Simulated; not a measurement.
An input:

Input:
```yaml
crystal:
  lattice:
    - [3.3726194551, 0.0, 0.0]
    - [-1.6863097276, 2.9207741255, 0.0]
    - [0.0, 0.0, 5.7829763597]
  atoms:
    - { symbol: Mg, position: [0.0, 0.0, 0.0] }
    - { symbol: Al, position: [0.6666666667, 0.3333333333, 0.3504250554] }
    - { symbol: Al, position: [0.3333333333, 0.6666666667, 0.6495749446] }
    - { symbol: C, position: [0.3333333333, 0.6666666667, 0.2702935184] }
    - { symbol: C, position: [0.6666666667, 0.3333333333, 0.7297064816] }
kpoints:
  mp_grid: { grid: [9, 9, 5] }
hamiltonian:
  xc: r2scan
  pseudopotentials: { kind: paw }
scf:
  occupations: { method: gaussian, width: 0.01 }
relax:
  f_tol: 0.01
  max_steps: 60
  cell: { stress_tol: 0.03 }
output: { eigenvalues: true }
```

How many symmetry operations and irreducible k-points will the run report?

12 operations, 50 of 405 k-points.

With a cutoff of 500 eV, how many plane waves at Γ?

1461.

It took around 29 core-seconds (rough) on shared server cores.

Space group P-3m1. The first step of the workflow began from a Materials Project structure, measured or hypothetical; the Crystallography Open Database copy checked does not list it. Its standing as an ambient phase is unchecked. The cell was relaxed with r²SCAN under the symmetry of its start; its stability against distortions is not shown here.

Potentials: the later of the program's two PAW sets.

The program is a plane-wave DFT code.
